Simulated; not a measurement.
The start is a randomly generated symmetric cell of NiCl2 (space group No. 225). The structure is fully relaxed (lattice and positions, P = 0) with PBEsol (plane waves to 420 eV, PAW, scalar-relativistic). The first steps use a coarse 6×6×6 k-mesh.

The start:
```yaml
crystal:
  lattice:
    - [0.00000, 3.27175, 3.27175]
    - [3.27175, 0.00000, 3.27175]
    - [3.27175, 3.27175, 0.00000]
  atoms:
    - { symbol: Cl, position: [0.25000, 0.25000, 0.25000] }
    - { symbol: Cl, position: [0.75000, 0.75000, 0.75000] }
    - { symbol: Ni, position: [0.00000, 0.00000, 0.00000] }
```
Spin-polarised start, with parallel moments on Ni.

### Question
How large is the pressure on the unrelaxed cell, and of which sign?

### Answer
-10 GPa (negative: the cell is under tension).

### Question
How much energy is released per atom?

### Answer
0.23 eV/atom.

### Question
How does the volume per atom move from start to end?

### Answer
-24.2 %, from 23.35 to 17.71 Å³/atom.

### Question
What band gap does the relaxed structure have at this level?

### Answer
No gap: a half-metal at this level (one spin channel is gapped at the Fermi level).

### Question
What magnetic moments remain?

### Answer
Net 0.67 μB/atom, ferromagnetic.

The space group stays Fm-3m (No. 225) (the run could not lower it); the end is fluorite type, with 3 atoms in the primitive magnetic cell. Final values are on a 14×14×14 k-mesh of the relaxed cell. Spin state reached: ferromagnetic (net 0.67 μB/atom), from parallel starting moments; other spin orders were not run from this start. The d or f electrons are treated with no Hubbard U. A magnetic insulating state can be missed without it.

The run could not lose the symmetry of its start: the end is stationary, and may be a saddle point rather than a minimum.

All atoms sit on sites fixed by symmetry, so only the cell could relax.

The relaxed structure here is a generated cell of NiCl2: the first start was made by a random draw of sites in a space group, and the end was not matched to a known phase here, so it may be hypothetical.
